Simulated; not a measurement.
C2H:
```
C2H
1.0
    2.53079     0.00000     0.00000
   -1.26539     2.19173     0.00000
    0.00000     0.00000    36.00000
C H
4 2
Direct
  0.66667   0.33333   0.46483
  0.00000   0.00000   0.47834
  0.00000   0.00000   0.52166
  0.33333   0.66667   0.53517
  0.66667   0.33333   0.43403
  0.33333   0.66667   0.56597
```
Free-standing layer in the xy plane with vacuum along z and no interaction between images.

In-plane strain on the PBE-relaxed layer, atoms relaxed; the unnamed program at the PBE level (PAW). Band edges on the k-mesh, from the upper vacuum level. Strained cells keep their symmetry and size, so buckling under compression is not allowed; words on stability below refer to the unstrained layer.

| strain x / y (%) | ΔE (meV/atom) | tension xx (N/m) | tension yy (N/m) | thickness (Å) | VBM (eV) | CBM (eV) |
|---|---|---|---|---|---|---|
| -4 / -4 | ? | ? | ? | ? | ? | ? |
| -2 / -2 | 12.7 | -11.48 | -11.48 | 4.76 | -3.91 | -1.16 |
| -1 / 0 | 1.4 | -5.00 | -0.39 | 4.75 | -4.02 | -1.10 |
| 0 / 0 | 0.0 | 0.00 | 0.00 | 4.75 | -4.11 | -1.08 |
| 1 / 0 | 1.4 | 4.68 | 0.37 | 4.75 | -4.12 | -1.06 |
| 2 / 2 | ? | ? | ? | ? | ? | ? |
| 4 / 4 | 43.5 | 17.22 | 17.22 | 4.73 | -4.40 | -0.93 |

Task: Some entries are withheld; supply them.

Result: 
- 2 / 2, ΔE (meV/atom): 11.4
- 2 / 2, tension xx (N/m): 9.48
- 2 / 2, tension yy (N/m): 9.48
- 2 / 2, thickness (Å): 4.74
- 2 / 2, VBM (eV): -4.27
- 2 / 2, CBM (eV): -1.00
- -4 / -4, ΔE (meV/atom): 53.3
- -4 / -4, tension xx (N/m): -25.25
- -4 / -4, tension yy (N/m): -25.25
- -4 / -4, thickness (Å): 4.77
- -4 / -4, VBM (eV): -3.66
- -4 / -4, CBM (eV): -1.25

Space group P-3m1 (diamond (111) sheet of 2 bilayers). The layer was typed in or built on a layer type; whether it exists free-standing was not checked. Symmetry was held in the PBE relaxation; its stability against distortions is not shown here.

Potentials: the later of the program's two PAW sets.

Edges and masses are those of Kohn–Sham bands, whose gap is no quasiparticle gap.
